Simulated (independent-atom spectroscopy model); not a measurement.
Simulated survey. Each area is atoms × Dirac-Hartree-Slater cross section × dipole angular factor (unpolarised light) × TPP-2M mean free path, with flat transmission and tabulated elemental binding energies, so there are no chemical shifts. The TPP-2M gap parameter is set to 0, which shortens the paths if the solid is an insulator. Listed are full shells bound by more than 14 eV, with kinetic energy above 150 eV and area above 1 % of the strongest (a doublet is listed only if both partners pass the cuts on binding and kinetic energy, and then whole if its stronger partner passes 1 %); Auger lines and the 2s levels of N, O and F are left out, and shallow levels are bands in real solids. Conditions: photon energy 1253.6 eV, 90° between source and analyser; density 5.978 g/cm³.

Q: Every element of the compound shows at least one peak. Which elements are present, and in what ratio?

| binding energy (eV) | relative intensity |
| --- | --- |
| 14.8 | 2.8 |
| 17.0 | 1.4 |
| 29.2 | 40.8 |
| 29.8 | 28.0 |
| 30.3 | 1.5 |
| 89.9 | 24.0 |
| 92.6 | 16.5 |
| 120.8 | 100.0 |
| 124.9 | 51.4 |
| 178.6 | 16.9 |
| 180.1 | 49.0 |
| 192.0 | 8.0 |
| 253.5 | 6.9 |
| 780.5 | 88.1 |
| 795.7 | 58.7 |

In this model the signal per atom, relative to the largest, is 1.00 for the peak at 780.5, 0.189 for the peak at 120.8.

A: BaGe₆. Assignments: 14.8 Ba 5p3/2, 17.0 Ba 5p1/2, 29.2 Ge 3d5/2, 29.8 Ge 3d3/2, 30.3 Ba 5s, 89.9 Ba 4d5/2, 92.6 Ba 4d3/2, 120.8 Ge 3p3/2, 124.9 Ge 3p1/2, 178.6 Ba 4p3/2, 180.1 Ge 3s, 192.0 Ba 4p1/2, 253.5 Ba 4s, 780.5 Ba 3d5/2, 795.7 Ba 3d3/2. Intensity over signal per atom gives Ba 88.1/1.00 ≈ 88, Ge 100.0/0.189 ≈ 530, in the ratio 1 : 6.
